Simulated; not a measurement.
FeS2 (pyrite type, space group Pa-3)

Space group Pa-3 (No. 205); a = b = c = 5.403 Å, α = β = γ = 90.00°

| atom | site | symmetry | x | y | z |
|---|---|---|---|---|---|
| Fe | 4a | .-3. | 0.0000 | 0.0000 | 0.0000 |
| S | 8c | .3. | 0.3850 | 0.3850 | 0.3850 |

E(V) scan at fixed shape, V₀ the volume above. The atoms relax within the cell's symmetry.

Calculation: r2SCAN (plane waves to 500 eV, PAW, scalar-relativistic). k mesh 5×5×5 (Γ-centred), Fermi-Dirac smearing 0.05 eV. Energies are smeared free energies. Compression counts positive. FeS2 is run without spin polarisation. FeS2 was relaxed with its symmetry unable to fall. The zero of ΔE is the relaxed starting cell.

The scan covers V/V₀ from 0.900 to 1.100 in 13 points.

Q: What pressure does the cell carry at V/V₀ = 0.900?

A: 21.2 GPa.

Q: What is ΔE at V/V₀ = 1.100?

A: 52.7 meV/atom.

Q: What is ΔE at V/V₀ = 0.900?

A: 78.3 meV/atom.

(A scan under strain: stresses follow from slopes of the energy per volume, elastic moduli from its curvatures.)
